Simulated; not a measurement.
Profile along the Ba–F line in BaClF (space group P4/nmm)

BaClF (space group P4/nmm)

```
BaClF
1.0
    4.28357     0.00000     0.00000
    0.00000     4.28357     0.00000
    0.00000     0.00000     7.03814
Ba Cl F
2 2 2
Direct
  0.00000   0.50000   0.79422
  0.50000   0.00000   0.20578
  0.50000   0.00000   0.64904
  0.00000   0.50000   0.35096
  0.00000   0.00000   0.00000
  0.50000   0.50000   0.00000
```

Fields along a shortest Ba–F line of a (010) plane (2.59 Å), from Ba to F, interpolated on the slice's grid (step about 0.3 Å). Computed with LDA (plane waves to 420 eV, PAW, scalar-relativistic). k mesh 8×8×5. These are valence fields of a PAW run, semicore shells included where kept as valence: close to a nucleus they are smooth pseudo fields. BaClF was relaxed with its symmetry unable to fall.

| distance from Ba (Å) | valence electron density (e/Å³) | electron localisation function |
|---|---|---|
| 0.00 | 0.28 | x |
| 0.13 | 0.29 | x |
| 0.26 | 0.49 | x |
| 0.39 | 0.87 | x |
| 0.52 | 1.25 | 0.54 |
| 0.65 | 1.40 | 0.75 |
| 0.78 | 1.30 | 0.85 |
| 0.91 | 1.01 | 0.85 |
| 1.04 | 0.68 | 0.74 |
| 1.17 | 0.43 | 0.49 |
| 1.29 | 0.30 | 0.22 |
| 1.42 | 0.25 | 0.09 |
| 1.55 | 0.29 | 0.17 |
| 1.68 | 0.44 | 0.42 |
| 1.81 | 0.80 | 0.68 |
| 1.94 | 1.59 | 0.81 |
| 2.07 | 3.26 | 0.81 |
| 2.20 | 6.28 | x |
| 2.33 | 10.07 | x |
| 2.46 | 13.01 | x |
| 2.59 | 14.02 | x |

x: too close to a nucleus for the ELF to mean much.

Density on the Ba–F line (2.59 Å) at its density minimum, 1.4 Å from Ba: 0.25 e/Å³. ELF at that point: 0.1. Character of the Ba–F contact (rough rule: ELF there above 0.7 covalent, below 0.2 ionic, polar between): closed-shell (ionic).
